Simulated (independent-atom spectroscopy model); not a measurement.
Simulated survey. Each area is atoms × Dirac-Hartree-Slater cross section × dipole angular factor (unpolarised light) × TPP-2M mean free path, with flat transmission and tabulated elemental binding energies, so there are no chemical shifts. The TPP-2M gap parameter is set to 0, which shortens the paths if the solid is an insulator. Listed are full shells bound by more than 14 eV, with kinetic energy above 150 eV and area above 1 % of the strongest (a doublet is listed only if both partners pass the cuts on binding and kinetic energy, and then whole if its stronger partner passes 1 %); Auger lines and the 2s levels of N, O and F are left out, and shallow levels are bands in real solids. Conditions: photon energy 1253.6 eV, 45° between source and analyser; density 8.429 g/cm³.

**Question.** Every element of the compound shows at least one peak. Which elements are present, and in what ratio?

```csv
binding energy (eV),relative intensity
29.2,16.0
29.8,11.0
58.9,19.1
59.9,9.9
101.0,10.1
120.8,33.1
124.9,17.1
180.1,14.2
778.1,100.0
793.2,50.6
925.1,24.4
```

In this model the signal per atom, relative to the largest, is 0.331 for the peak at 120.8, 1.00 for the peak at 778.1.

**Answer.** CoGe. Assignments: 29.2 Ge 3d5/2, 29.8 Ge 3d3/2, 58.9 Co 3p3/2, 59.9 Co 3p1/2, 101.0 Co 3s, 120.8 Ge 3p3/2, 124.9 Ge 3p1/2, 180.1 Ge 3s, 778.1 Co 2p3/2, 793.2 Co 2p1/2, 925.1 Co 2s. Intensity over signal per atom gives Ge 33.1/0.331 ≈ 100, Co 100.0/1.00 ≈ 100, in the ratio 1 : 1.
